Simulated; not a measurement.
V$_{2}$O$_{3}$ (corundum)

```xyz
10
Lattice="2.4866 1.4357 4.6698 -2.4866 1.4357 4.6698 0.0000 -2.8713 4.6698" Properties=species:S:1:pos:R:3 pbc="T T T"
V      0.0000     0.0000    11.8719
V      0.0000     0.0000     9.1423
V      0.0000     0.0000     2.1376
V      0.0000     0.0000     4.8671
O     -0.9363    -1.4357     5.8373
O      1.7115    -0.0930     5.8373
O     -0.7752     1.5287     5.8373
O      0.9363     1.4357     8.1722
O     -1.7115     0.0930     8.1722
O      0.7752    -1.5287     8.1722
```

The volume is varied about the relaxed value V₀ at fixed cell shape. The atoms relax within the cell's symmetry.

The numbers are results of r2SCAN (plane waves to 500 eV, PAW, scalar-relativistic), not measurements. k mesh 11×11×11 (Γ-centred), Fermi-Dirac smearing 0.05 eV. Energies are smeared free energies. At this level the bands of V2O3 touch or barely overlap. Relaxed V2O3 ends ferromagnetic. V2O3 is run spin-polarised and with no Hubbard U. V2O3 was relaxed with its symmetry unable to fall. Other magnetic orders were not checked, so this need not be the ground state. ΔE is measured from the relaxed starting cell.

Task: Predict the ΔE (meV/atom) and moment (μB/cell) at V/V₀ = 0.940, 0.952, 0.964, 1.012, 1.024, 1.036.

Result: 
```tsv
V/V₀	ΔE (meV/atom)	moment (μB/cell)
0.940	29	8.00
0.952	18	8.00
0.964	10	8.00
1.012	1	8.00
1.024	4	8.00
1.036	9	8.00
```

(A scan under strain: stresses follow from slopes of the energy per volume, elastic moduli from its curvatures.)
